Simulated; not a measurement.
SiW₃ in space group Fm-3m (No. 225; Si on 4a, W on 4b, W on 8c), DFT-PBEsol with PAW potentials, all energies at zero smearing, with the estimated change up to a 700 eV cutoff added, with one set of potentials and settings (totals compare only within such a set). Cell of 4 atoms (1 Si, 3 W): -31393.677 eV.

```
element             reference phase  E (eV/atom)
-------  --------------------------  -----------
Si       Fd-3m, 2 atoms in the cell    -621.4938
W        Im-3m, 1 atoms in the cell  -10257.5790
```

Formation energy per atom, worked out: (-31393.677 − 1×(-621.4938) − 3×(-10257.5790))/4 = 0.138 eV/atom (13 kJ per mol of atoms), at 0 K, without zero-point energy or fitted corrections.

The cell is a constructed one: a structure type filled with these elements; neither database checked (COD, Materials Project) lists it. Its standing as an ambient phase is unchecked. The cell was relaxed with PBEsol under the symmetry of its start; its stability against distortions is not shown here. The run is not spin-polarised. The references are the lowest solids computed at this level, not always the standard phases. Spin–orbit coupling is left out wherever it is not named.

Potentials: the earlier of the program's two PAW sets. The files were generated under PBE; for other functionals the program regenerates the frozen cores, and for LDA and PBEsol the local potential too.
